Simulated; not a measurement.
## Al started midway between two neighbours in zincblende InP, 65 atoms, charge 0

Computed with an electronic-structure code, DFT, PBEsol, PAW, plane waves.

Command:

```sh
dft run in.yaml --threads 4 --pin off --max-ram 42750MiB --runs-dir r --events-out ev --progress --plain --backend cuda --devices 0, --max-vram 37GiB
```

The input less its lattice and atoms (starting moments on atoms near the defect: 1 μB in all):

```yaml
crystal:
  symmetry: { detect: false }
kpoints:
  mp_grid: { grid: [1, 1, 1], shift: [0.25, 0.25, 0.25] }
hamiltonian:
  xc: pbesol
magnetization:
  spin_polarized: true
scf:
  occupations: { method: fermi_dirac, width: 0.01 }
relax:
  f_tol: 0.03
  max_steps: 80
  escape_saddle: false
  adjacent_minimum: "off"
output:
  forces: true
  eigenvalues: true
  populations: true
```

Start:

```
In P Al
1.0
    11.75602    0.00000    0.00000
     0.00000   11.75602    0.00000
     0.00000    0.00000   11.75602
In P Al
32 32 1
Direct
  0.99939 0.99660 0.00258
  0.99806 0.99789 0.49784
  0.00406 0.50016 0.99848
  0.00053 0.49958 0.50106
  0.50257 0.00109 0.99471
  0.49971 0.00061 0.50074
  0.49928 0.49813 0.99972
  0.45176 0.45445 0.45352
  0.24924 0.25012 0.00205
  0.24848 0.25093 0.50182
  0.25165 0.75046 0.99746
  0.24897 0.74666 0.49737
  0.75157 0.25110 0.00281
  0.75139 0.25083 0.49941
  0.74993 0.74937 0.99883
  0.75118 0.75232 0.50014
  0.24837 0.99901 0.24954
  0.24873 0.00129 0.75064
  0.24969 0.49998 0.24637
  0.25104 0.50031 0.75268
  0.75207 0.00125 0.24851
  0.75198 0.99960 0.75066
  0.74923 0.50076 0.25009
  0.74828 0.50003 0.74892
  0.99882 0.25082 0.25098
  0.00099 0.24956 0.75029
  0.99655 0.75011 0.24816
  0.00254 0.74914 0.74597
  0.49912 0.25021 0.24962
  0.50217 0.25086 0.75131
  0.49645 0.75113 0.24902
  0.50021 0.75374 0.75063
  0.12640 0.12363 0.12502
  0.12337 0.12484 0.62372
  0.12768 0.62483 0.12210
  0.12427 0.62426 0.62279
  0.62519 0.12167 0.12480
  0.62487 0.12629 0.62339
  0.62728 0.62642 0.12775
  0.67183 0.67191 0.67298
  0.37428 0.37813 0.12222
  0.37613 0.37605 0.62434
  0.37698 0.87740 0.12554
  0.37782 0.87688 0.62381
  0.87298 0.37428 0.12519
  0.87511 0.37559 0.62672
  0.87580 0.87235 0.12481
  0.87448 0.87724 0.62638
  0.37726 0.12563 0.37781
  0.37554 0.12487 0.87682
  0.37665 0.62233 0.37536
  0.37475 0.62082 0.87577
  0.87240 0.12289 0.37516
  0.87418 0.12395 0.87548
  0.87577 0.62612 0.37287
  0.87373 0.62404 0.87650
  0.12675 0.37448 0.37424
  0.12407 0.37381 0.87483
  0.12489 0.87410 0.37454
  0.12401 0.87408 0.87800
  0.62515 0.37366 0.37598
  0.62735 0.37679 0.87665
  0.62266 0.87226 0.37583
  0.62610 0.87923 0.87501
  0.56194 0.56011 0.56405
```

Steps:

```tsv
step	energy less the first (eV)	largest force component (eV/Å)
start	0.000	2.744
1	-1.846	0.660
2	-2.040	0.143
3	-2.115	0.237
4	-2.191	0.201
5	-2.207	0.155
6	-2.250	0.402
7	-2.334	0.436
8	-2.415	0.230
9	-2.453	0.083
10	-2.457	0.077
11	-2.459	0.012
```

A structure on the way, about -2.25 eV from the start:

```
In P Al
1.0
    11.75602    0.00000    0.00000
     0.00000   11.75602    0.00000
     0.00000    0.00000   11.75602
In P Al
32 32 1
Direct
  0.99894 0.99875 0.99891
  0.00411 0.00375 0.49655
  0.00335 0.49689 0.00314
  0.99853 0.49772 0.49808
  0.49669 0.00356 0.00374
  0.49790 0.99872 0.49779
  0.49834 0.49774 0.99839
  0.47566 0.47681 0.47542
  0.24780 0.24782 0.99661
  0.24439 0.24431 0.49554
  0.24883 0.74795 0.99774
  0.24700 0.74689 0.49712
  0.74835 0.24840 0.99832
  0.74723 0.24698 0.49699
  0.74950 0.74939 0.00006
  0.76021 0.76106 0.49182
  0.24776 0.99672 0.24768
  0.24862 0.99789 0.74828
  0.24417 0.49576 0.24399
  0.24726 0.49719 0.74655
  0.74849 0.99803 0.24833
  0.74979 0.00082 0.74961
  0.74683 0.49695 0.24698
  0.75962 0.49218 0.75950
  0.99693 0.24777 0.24769
  0.99845 0.24847 0.74814
  0.99797 0.74786 0.24869
  0.00021 0.74941 0.74943
  0.49579 0.24439 0.24407
  0.49721 0.24697 0.74694
  0.49723 0.74689 0.24672
  0.49207 0.76080 0.76001
  0.12364 0.12355 0.12341
  0.12482 0.12441 0.62576
  0.12429 0.62576 0.12401
  0.12238 0.62306 0.62293
  0.62578 0.12429 0.12446
  0.62315 0.12247 0.62288
  0.62322 0.62298 0.12237
  0.70805 0.71123 0.70765
  0.37243 0.37255 0.12167
  0.36603 0.36586 0.62286
  0.37300 0.87326 0.12293
  0.37234 0.87310 0.62129
  0.87352 0.37319 0.12299
  0.87337 0.37196 0.62172
  0.87445 0.87396 0.12450
  0.88206 0.88214 0.62334
  0.37246 0.12201 0.37211
  0.37320 0.12292 0.87327
  0.36568 0.62356 0.36550
  0.37285 0.62131 0.87269
  0.87352 0.12289 0.37302
  0.87468 0.12486 0.87450
  0.87263 0.62137 0.37265
  0.88114 0.62312 0.88097
  0.12196 0.37249 0.37230
  0.12324 0.37335 0.87312
  0.12307 0.87312 0.37297
  0.12454 0.87416 0.87437
  0.62309 0.36579 0.36586
  0.62189 0.37186 0.87324
  0.62145 0.87319 0.37201
  0.62364 0.88202 0.88162
  0.60482 0.59241 0.60458
```

End:

```xyz
65
Lattice="11.7560 0.0000 0.0000 0.0000 11.7560 0.0000 0.0000 0.0000 11.7560" Properties=species:S:1:pos:R:3 pbc="T T T"
In   11.7433   11.7205   11.7399
In    0.0687    0.0536    5.8190
In   11.7550    5.8526   11.7510
In   11.7434    5.8394    5.8629
In    5.8218    0.0572    0.0680
In    5.8605   11.7394    5.8575
In    5.8664    5.8394   11.7397
In    5.6518    5.7622    5.6472
In    2.9107    2.9128   11.7209
In    2.9051    2.8936    5.8386
In    2.9156    8.7799   11.7288
In    2.8897    8.7877    5.8394
In    8.8150    2.8746    0.0179
In    8.7868    2.9173    5.8585
In    8.7864    8.8021   11.7337
In    8.8923    8.9356    5.7642
In    2.9079   11.7228    2.9041
In    2.9233   11.7246    8.8113
In    2.8676    5.8199    2.8647
In    2.9164    5.8384    8.7692
In    8.8144   11.7221    2.9234
In    8.7981   11.7198    8.7927
In    8.7746    5.8383    2.9110
In    8.9291    5.7125    8.9270
In   11.7235    2.9125    2.9074
In    0.0192    2.8778    8.8133
In   11.7312    8.7820    2.9155
In   11.7357    8.8030    8.7818
In    5.8409    2.8964    2.9052
In    5.8611    2.9180    8.7832
In    5.8414    8.7889    2.8848
In    5.7645    8.9459    8.8969
P     1.4447    1.4466    1.4415
P     1.4965    1.4499    7.3467
P     1.4410    7.3282    1.4406
P     1.4430    7.3187    7.3204
P     7.3493    1.4500    1.4988
P     7.3274    1.4375    7.3244
P     7.3233    7.3187    1.4394
P     8.2467    8.6447    8.2468
P     4.3804    4.3705    1.4346
P     4.3483    4.3393    7.3019
P     4.3666   10.2642    1.4390
P     4.3525   10.2750    7.2936
P    10.2690    4.3894    1.4481
P    10.3250    4.3190    7.3218
P    10.2686   10.2518    1.4500
P    10.3883   10.3727    7.2816
P     4.3764    1.4283    4.3740
P     4.3867    1.4556   10.2624
P     4.2824    7.3458    4.2785
P     4.3861    7.2995   10.2555
P    10.2657    1.4551    4.3840
P    10.2741    1.4307   10.2709
P    10.2583    7.2982    4.3833
P    10.3125    7.3238   10.3090
P     1.4374    4.3699    4.3772
P     1.4534    4.3906   10.2653
P     1.4446   10.2644    4.3646
P     1.4524   10.2510   10.2649
P     7.3080    4.3411    4.3454
P     7.3250    4.3170   10.3234
P     7.2954   10.2722    4.3512
P     7.2880   10.3772   10.3892
Al    7.2459    6.8889    7.2618
```

Self-consistency was reached.

Time: 48 s of wall time on one NVIDIA H100 with 4 processor threads, on a host shared with other runs; peak host memory 1.7 GiB.

How much energy did the relaxation gain, and which atom moved most?

2.46 eV in 11 steps, from a start with small random displacements (neighbours that lie too close to an added atom are first pushed off); atom 65 (Al) moved 0.95 Å, the median atom 0.06 Å (drift of the whole cell removed).

The moment started at 1 μB and ended at 1.0 μB; no other spin state is shown. The one k point has no symmetry partners, which can distort the end along one axis.
